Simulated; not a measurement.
With plane-wave PAW PBE, YGe in the orthorhombic phase (Cmcm; Y on 4c, Ge on 4c) relaxes to a = 4.297 Å, b = 10.759 Å, c = 3.964 Å. Against the elements it lies at -87 kJ/mol of atoms, with no fitted shifts.

Electronic character: metallic (no gap).

The first step of the workflow began from a Materials Project structure, measured or hypothetical; the Crystallography Open Database copy checked does not list it. Its standing as an ambient phase is unchecked. Symmetry was held in the PBE relaxation; its stability against distortions is not shown here. No spin polarisation was allowed. The references are the lowest solids computed at this level, not always the standard phases. Spin–orbit coupling is left out wherever it is not named.

Potentials: the later of the program's two PAW sets.
